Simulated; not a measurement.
Relaxed KNbO3 (cubic perovskite):

```yaml
crystal:
  lattice:
    - [8.05279, 0.00000, 0.00000]
    - [0.00000, 4.02640, 0.00000]
    - [0.00000, 0.00000, 4.02640]
  atoms:
    - { symbol: K, position: [0.00000, 0.00000, 0.00000] }
    - { symbol: K, position: [0.50000, 0.00000, 0.00000] }
    - { symbol: Nb, position: [0.25000, 0.50000, 0.50000] }
    - { symbol: Nb, position: [0.75000, 0.50000, 0.50000] }
    - { symbol: O, position: [0.00000, 0.50000, 0.50000] }
    - { symbol: O, position: [0.50000, 0.50000, 0.50000] }
    - { symbol: O, position: [0.25000, 0.50000, 0.00000] }
    - { symbol: O, position: [0.75000, 0.50000, 0.00000] }
    - { symbol: O, position: [0.25000, 0.00000, 0.50000] }
    - { symbol: O, position: [0.75000, 0.00000, 0.50000] }
```

The atoms are displaced by Q × the pattern below (from a DFPT mode at X = (0.5, 0.0, 0.0), largest move 1; Q in Å), at fixed cell. It is one choice among 2 degenerate patterns. (q is in reciprocal vectors of the primitive cell; the cell shown is doubled to hold the pattern.)

```
atom      x      y       z
----  -----  -----  ------
Nb3   0.000  0.000  -0.705
Nb4   0.000  0.000   0.705
O7    0.000  0.000   1.000
O8    0.000  0.000  -1.000
O9    0.000  0.000   0.824
O10   0.000  0.000  -0.824
```

Atoms not listed stay in place.

These are PBE (plane waves to 420 eV, PAW, scalar-relativistic) values and carry that method's errors. k mesh 4×8×8 (Γ-centred), Fermi-Dirac smearing 0.05 eV. The energy includes the smearing's −TS. Left out: 2 of 13 points, with atoms too close for the PAW data. KNbO3 is run without spin polarisation. KNbO3 was relaxed with its symmetry unable to fall. This is a high-temperature form of KNbO3. ΔE is measured from the undisplaced structure.

```tsv
Q (Å)	ΔE (meV/cell)
-0.1467	196.2
-0.1173	withheld
-0.0880	-15.8
-0.0587	-20.7
-0.0293	-7.4
0.0000	0.0
0.0293	-7.4
0.0587	-20.7
0.0880	-15.8
0.1173	withheld
0.1467	196.2
```

**Question.** Fit an even polynomial form (powers 2, 4, 6) to the given rows and predict ΔE at Q = 0.1173.

**Answer.** Least squares on the 9 given rows: ΔE = (-9379)·Q² + (997400)·Q⁴ + (-6412000)·Q⁶, in meV/cell with Q in Å; root-mean-square residual 0.04 meV/cell. At 0.1173 the fit gives 43.1 meV/cell; the calculation gives 42.2 meV/cell, so the interpolation is off by 0.9 (+2.1 %). The quadratic term alone would give -129.0 meV/cell: it is negative, as the undisplaced cell is unstable along this move.

(For displaced atoms, the force is minus the slope of the energy, and its curvature is a force constant, which sets phonon frequencies.)
